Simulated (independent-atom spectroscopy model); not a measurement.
**Rb₂NaFeF₆: X-ray fluorescence**

Material: Rb₂NaFeF₆, density 3.988 g/cm³ (from a cell in the Crystallography Open Database). Calculated with the Sherman equation for a thick sample under monochromatic light: primary fluorescence only, ideal detector. Only a fixed set of main lines is modelled (Kα, Kβ; from Sc Lℓ, Lη, Lα, Lβ1-4,6,15, Lγ1-3; from Gd Mα and Mβ, which are rough), and Siegbahn partners within 80 eV are merged at their weighted mean. Lines under 1 keV or 0.3 % are left out.

Conditions: 20.216 keV photons, incidence 45°, take-off 45° from the surface.

```tsv
energy (keV)	assignment	relative intensity	depth (μm)
6.400	Fe Kα1,2	3.0	12
7.058	Fe Kβ1,3	0.50	15
13.375	Rb Kα1,2	100.0	31
14.958	Rb Kβ1,3	17.6	35
15.185	Rb Kβ2	2.0	36
```

The depth is the 1/e sampling depth of each line in this geometry.

Question: How do the shares of the listed intensity compare with the atomic fractions?

Answer: Rb: 97.1 % of the intensity, 20.0 % of the atoms; Fe: 2.9 % of the intensity, 10.0 % of the atoms. Excitation, fluorescence yield and absorption in the matrix differ from line to line. No peak is listed for Na, F (not excited, outside the range or under the cut).
